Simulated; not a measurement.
## Li5Hg4F: settings compared

Run with:

```bash
dft run input.yaml --threads 1 --pin off --max-ram 2560MiB --backend cpu --events-out ev --progress --plain --runs-dir out
```

Input:

```yaml
crystal:
  lattice:
    - [4.692883, 0.0, 0.0]
    - [-2.346441, 4.064156, 0.0]
    - [-2.346441, 1.354719, 10.534904]
  atoms:
    - { symbol: F, position: [0.499, 0.501, 0.497] }
    - { symbol: Li, position: [0.591, 0.409, 0.773] }
    - { symbol: Li, position: [0.939, 0.061, 0.817] }
    - { symbol: Hg, position: [0.7673, 0.2327, 0.3019] }
    - { symbol: Hg, position: [0.6785, 0.3215, 0.0355] }
    - { symbol: Li, position: [0.855, 0.145, 0.565] }
    - { symbol: Hg, position: [0.2213, 0.7787, 0.6639] }
    - { symbol: Li, position: [0.06, 0.94, 0.18] }
    - { symbol: Hg, position: [0.3137, 0.6863, 0.9411] }
    - { symbol: Li, position: [0.138, 0.862, 0.414] }
  symmetry: { tolerance: 0.0003 }
kpoints:
  mp_grid: { grid: [5, 5, 5], shift: [0, 0, 0] }
magnetization:
  spin_polarized: false
scf:
  occupations: { method: fermi_dirac }
hamiltonian:
  pseudopotentials: { kind: paw }
  xc: pbe
basis:
  ecutwfc: 420
output:
  forces: true
  stress: true
  eigenvalues: true
```

Origin of the cell: a known structure type with other elements, at an estimated volume, so it need not be a known compound.

The smearing width isn't typed, so it takes its default of 0.1 eV.

Output of this run (shortened):

```
SCF iter   1: F=—  HF=-57087.281270 eV  Δρ=4.35e-3  dr2=1.03e-1  defer=17
SCF iter   2: F=—  HF=-57087.273363 eV  Δρ=3.01e-3  dr2=1.48e-2  defer=19
SCF iter   3: F=—  HF=-57087.270849 eV  Δρ=9.64e-4  dr2=1.43e-3  defer=19
SCF iter   4: F=—  HF=-57087.270535 eV  Δρ=1.52e-4  dr2=7.99e-5  defer=19
SCF iter   5: F=—  HF=-57087.270785 eV  Δρ=1.09e-4  dr2=2.64e-5  defer=19
SCF iter   6: F=—  HF=-57087.270778 eV  Δρ=1.75e-5  dr2=1.15e-6  defer=19
SCF iter   7: F=-57087.270778 eV  HF=-57087.270778 eV  Δρ=5.71e-6  dr2=6.66e-8
SCF 1 converged in 7 iterations: F = -57087.270778 eV  dr2 = 6.66e-8
SCF converged after 7 iterations
Free energy (F): -57087.270778 eV
Harris-Foulkes:  -57087.270778 eV  (|F-HF|=6.84e-9)
Internal energy: -57087.158212 eV  (E = F + TS)
E sigma→0 (E₀):  -57087.214495 eV
Entropy (-TS):   -0.112567 eV (-11.257 meV/atom)
Fermi energy:    7.775380 eV
--- Per-component energies (eV) ---
  E_band       = -2517.996349
  E_kinetic    = 2730.372703
  E_local      = -15356.972255  (includes V_loc(G=0)·N_el)
  E_nonlocal   = 191.042222
  E_hartree    = 6517.316473
  E_xc         = -1016.493484
  E_vxc        = -1222.215802  (∫ρ·V_xc dr)
  E_paw        = -40081.349638  (= ΣΔE_a)
  E_vpaw       = -1894.887992  (= ΣTr[D̂ρ^β])
  E_aug_tail   = 0.005847  (compensation charges beyond the density's cutoff)
  E_ewald      = -10071.080080
  E_smearing   = -0.112567  (= −TS)
  Σ components = -57087.270778   (vs F -57087.270778, Δ=0.00e0)
--- Forces (eV/Å), atoms counted from 1 ---
  atom   1  F      0.000000     0.000000     0.088084
  atom   2  Li    -0.000000    -0.000000    -0.530785
  atom   3  Li     0.000000     0.000000     0.782823
[… 2 lines left out …]
  atom   6  Li    -0.000000    -0.000000    -0.495651
  atom   7  Hg     0.000000     0.000000     0.384086
  atom   8  Li    -0.000000    -0.000000    -0.980233
  atom   9  Hg    -0.000000    -0.000000    -0.045733
  atom  10  Li     0.000000     0.000000     0.703416
  max |Σ_I F_I| component: 2.94e-4 eV/Å
--- Stress (GPa, compression-positive) ---
       -1.236096       0.000000       0.000000
        0.000000      -1.236096       0.000000
        0.000000       0.000000       4.314395
  P = ⅓ Tr σ = 0.6141 GPa (6.141 kbar)
```

The same input was run again with these changes:

1. `magnetization` { spin_polarized: false } → { spin_polarized: true } (starts: small); `hamiltonian.xc` pbe → lda; `scf.occupations.method` fermi_dirac → gaussian; `scf.occupations.width` default → 0.2; typed moments: F1 0.2, Li2 0.2, Li3 0.2, Hg4 0.2, Hg5 0.2, Li6 0.2, Hg7 0.2, Li8 0.2, Hg9 0.2, Li10 0.2
2. `total_charge` default → -1
3. `kpoints.mp_grid.grid` [5, 5, 5] → [6, 6, 6]
4. `basis.ecutwfc` 420 → 30; `scf.max_iter` default → 100

```csv
run,end,SCF iterations,P (GPa),max force component (eV/Å),moment (μB),ΔE(σ→0) (meV/atom)
base,converged,7,0.61,0.980,–,0
1,converged,14,-3.04,0.975,0.00,–
2,converged,10,–,1.000,–,–
3,converged,8,0.52,0.955,–,2.95
4,converged,10,-2675.97,144.359,–,695276.20
```

Energies are compared only where functional, datasets, charge and starting cell are the same.


Caveats of the base run: no spin, though holes on the anions or broken bonds may carry moments; no spin-orbit coupling, though heavy elements are present; the k mesh is coarse if the cell is a metal.

Run 1: a starting moment was lost; wide smearing.
Run 2: charged cell with a uniform background, whose pressure depends on convention; no moments, though an odd count or open d shells may carry them.
Run 4: the cutoff lies below the datasets' advice.

The base run took 18 s on 1 thread of Intel(R) Xeon(R) Platinum 8175M CPU @ 2.50GHz (Skylake/Cascade Lake), on a shared host, peak memory 0.55 GiB, from the program's own first density.
